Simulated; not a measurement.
V2OSeTe:
```
CELL_PARAMETERS angstrom
      3.91287     0.00000     0.00000
      0.00000     3.91287     0.00000
      0.00000     0.00000    34.00000
ATOMIC_POSITIONS crystal
  O  0.00000 0.00000 0.50567
  V  0.00000 0.50000 0.50410
  V  0.50000 0.00000 0.50410
  Te 0.50000 0.50000 0.44564
  Se 0.50000 0.50000 0.55436
```
The run is spin-polarised.
Free-standing layer in the xy plane with vacuum along z and no interaction between images.

Relaxed with PBE.

Problem. All from PBE (plane waves, PAW), unless another level is named. Give the net moment.

Solution. 0.00 μB per atom.

Problem. What about the magnetic order?

Solution. antiferromagnetic.

Space group P4mm (V2Se2O-type). The layer was typed in or built on a layer type; whether it exists free-standing was not checked. The PBE relaxation kept the symmetry of its start, as lowered by the spin order; its stability against distortions is not shown here. Magnetic state: antiferromagnetic, chosen from 3 collinear starts compared on coarse meshes (ties went to the first, and starts can fall back to one state), not a proven ground state. No Hubbard U is applied. Spin–orbit coupling is left out wherever it is not named.

Potentials: the later of the program's two PAW sets.
